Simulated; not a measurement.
TaCo:
```yaml
crystal:
  lattice:
    - [0.00000, 3.03431, 3.03431]
    - [3.03431, 0.00000, 3.03431]
    - [3.03431, 3.03431, 0.00000]
  atoms:
    - { symbol: Ta, position: [0.25000, 0.25000, 0.25000] }
    - { symbol: Co, position: [0.00000, 0.00000, 0.00000] }
    - { symbol: Ta, position: [0.75000, 0.75000, 0.75000] }
    - { symbol: Co, position: [0.50000, 0.50000, 0.50000] }
```
The run is spin-polarised; directions of the spins, atom by atom: 0 ↑ 0 ↓.

Relaxed with PBEsol. Special points in fractions of this cell's reciprocal vectors: Γ (0.000, 0.000, 0.000); X (0.500, 0.000, 0.500); U (0.625, 0.250, 0.625); K (0.375, 0.375, 0.750); L (0.500, 0.500, 0.500); W (0.500, 0.250, 0.750).

Q: List the band energies nearest the Fermi level at these points for PBEsol in a plane-wave PAW code.

A: In eV from the Fermi level; about four levels below and three above (degenerate sets whole), none deeper than 8.9 eV; points with the same levels are listed once.

```json
[
 {"k": "Γ ↑", "below": "-1.82 -1.82 -1.82 -1.12 -1.12", "above": "0.72 0.72 4.29 4.29 4.29"},
 {"k": "X ↑", "below": "-1.84 -1.84 -1.48 -1.13 -0.70", "above": "0.23 0.39 0.39"},
 {"k": "U ↑", "below": "-1.70 -1.66 -0.65 -0.63", "above": "0.18 0.23 0.80"},
 {"k": "L ↑", "below": "-2.88 -2.88 -2.68 -2.42 -2.42", "above": "0.02 0.02 0.88 0.88"},
 {"k": "W ↑", "below": "-1.27 -0.04 0.00 0.00", "above": "1.01 1.43 2.09 2.09"}
]
```

Space group Pm-3m (CsCl type). The first step of the workflow began from a Materials Project structure, measured or hypothetical; the Crystallography Open Database copy checked does not list it. Its standing as an ambient phase is unchecked. Symmetry was held in the PBEsol relaxation, as lowered by the spin order. At this level the phase is mechanically unstable. Magnetic state: antiferromagnetic, chosen from 4 collinear starts compared on coarse meshes (ties went to the first, and starts can fall back to one state), not a proven ground state. Point labels and valley counts follow the cell and symmetry of the run, lower than the named group. Spin–orbit coupling is left out wherever it is not named.

Potentials: the later of the program's two PAW sets.
